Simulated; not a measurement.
WC:
Space group Fm-3m (No. 225); a = b = c = 4.3799 Å, α = β = γ = 90.00°

```csv
atom,site,symmetry,x,y,z
C,4a,m-3m,0.0000,0.0000,0.0000
W,4b,m-3m,0.5000,0.5000,0.5000
```
(The calculation used a cell of 2 atoms; values per cell refer to that cell.)

Relaxed with PBE.

Question: Which orbitals make up the states near the Fermi level at the PBE level (PAW)?

Answer: Within 0.5 eV of the Fermi level: W 5d 77 %, C 2p 18 %. Projections are on Löwdin-orthogonalised atomic valence shells; empty p or d shells of many metals are not among them.

Question: Tabulate the density of states.

Answer: States/eV per cell of 2 atoms, in 0.25 eV bins, energy from the Fermi level.

```tsv
E (eV)	total	W 5d	C 2p	C 2s
-7.85	0.75	0.29	0.35	0.03
-7.60	0.79	0.30	0.38	0.03
-7.35	0.86	0.32	0.43	0.03
-7.10	0.73	0.27	0.37	0.02
-6.85	0.56	0.21	0.29	0.02
-6.60	0.67	0.29	0.32	0.02
-6.35	1.53	0.75	0.71	0.03
-6.10	4.26	2.03	2.02	0.06
-5.85	3.24	1.69	1.44	0.03
-5.60	2.18	1.16	0.96	0.02
-5.35	1.32	0.72	0.56	0.01
-5.10	0.99	0.54	0.43	0.01
-4.85	0.79	0.42	0.35	0.01
-4.60	0.65	0.34	0.30	0.01
-4.35	0.54	0.27	0.25	0.01
-4.10	0.46	0.22	0.22	0.00
-3.85	0.39	0.19	0.19	0.00
-3.60	0.34	0.16	0.17	0.00
-3.35	0.25	0.12	0.13	0.00
-3.10	0.27	0.14	0.13	0.00
-2.85	0.33	0.18	0.14	0.00
-2.60	0.47	0.25	0.21	0.00
-2.35	0.61	0.33	0.25	0.01
-2.10	0.59	0.36	0.21	0.01
-1.85	0.60	0.38	0.19	0.01
-1.60	0.65	0.44	0.18	0.01
-1.35	0.68	0.48	0.16	0.01
-1.10	0.71	0.52	0.15	0.01
-0.85	0.75	0.56	0.15	0.01
-0.60	0.80	0.61	0.16	0.01
-0.35	0.88	0.67	0.17	0.02
-0.10	1.01	0.77	0.19	0.02
0.15	1.12	0.87	0.19	0.02
0.40	0.99	0.78	0.16	0.02
0.65	1.44	1.14	0.22	0.03
0.90	1.80	1.49	0.23	0.04
1.15	1.77	1.47	0.23	0.03
1.40	1.55	1.25	0.22	0.03
1.65	1.30	0.99	0.24	0.02
1.90	1.67	1.11	0.42	0.03
2.15	2.27	1.56	0.54	0.03
2.40	3.17	2.52	0.55	0.02
2.65	0.57	0.36	0.17	0.02
2.90	0.53	0.30	0.16	0.03
3.15	0.54	0.29	0.16	0.04
3.40	0.56	0.30	0.16	0.05
3.65	0.58	0.30	0.16	0.05
3.90	0.58	0.29	0.17	0.05
4.15	0.56	0.27	0.16	0.06
4.40	0.55	0.26	0.16	0.06
4.65	0.53	0.24	0.16	0.06
```

The cell is a constructed one: a structure type filled with these elements; the Crystallography Open Database copy checked does not list it. It is not the phase usual at ambient conditions (space group No. 187). Symmetry was held in the PBE relaxation; its stability against distortions is not shown here. The run is not spin-polarised. Its formation energy is positive at this level, so the cell may be metastable or incomplete. Spin–orbit coupling is left out wherever it is not named.

Potentials: the later of the program's two PAW sets.
